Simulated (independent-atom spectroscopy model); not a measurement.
**X-ray reflectivity of MgF₂ / Si**

Calculated: specular X-ray reflectivity by Parratt recursion with Névot-Croce roughness and Henke factors; no beam divergence or background; θ is the grazing angle of incidence, not 2θ. Photon energy 10000 eV; layers from the top.

| layer | density (g/cm³) | thickness (nm) | roughness of its top (nm) |
| --- | --- | --- | --- |
| MgF₂ | 3.07 | 12.7 | 0.22 |
| Si | 2.33 | substrate | 0.78 |

(θ (°), log₁₀ R): (0.100, 0.00), (0.150, -0.01), (0.200, -0.35), (0.250, -0.97), (0.300, -1.70), (0.350, -2.22), (0.400, -2.27), (0.450, -2.37), (0.500, -2.62), (0.550, -2.97), (0.600, -3.22), (0.650, -3.24), (0.700, -3.26), (0.750, -3.39), (0.800, -3.62), (0.850, -3.83), (0.900, -3.89), (0.950, -3.89), (1.000, -3.96), (1.050, -4.10), (1.100, -4.26), (1.150, -4.36), (1.200, -4.39), (1.250, -4.42), (1.300, -4.51), (1.350, -4.62), (1.400, -4.72), (1.450, -4.78), (1.500, -4.82), (1.550, -4.87), (1.600, -4.95), (1.650, -5.04), (1.700, -5.11), (1.750, -5.16), (1.800, -5.21), (1.850, -5.27), (1.900, -5.33), (1.950, -5.40), (2.000, -5.45), (2.050, -5.50), (2.100, -5.56), (2.150, -5.61), (2.200, -5.67), (2.250, -5.73), (2.300, -5.78), (2.350, -5.83), (2.400, -5.88), (2.450, -5.93), (2.500, -5.99), (2.550, -6.04)

The reflectivity stays below one half from 0.2° on. Away from its ends the grid shows no minima deeper than 0.02 in log₁₀ R, and log₁₀ R is -6.0 at 2.55°.
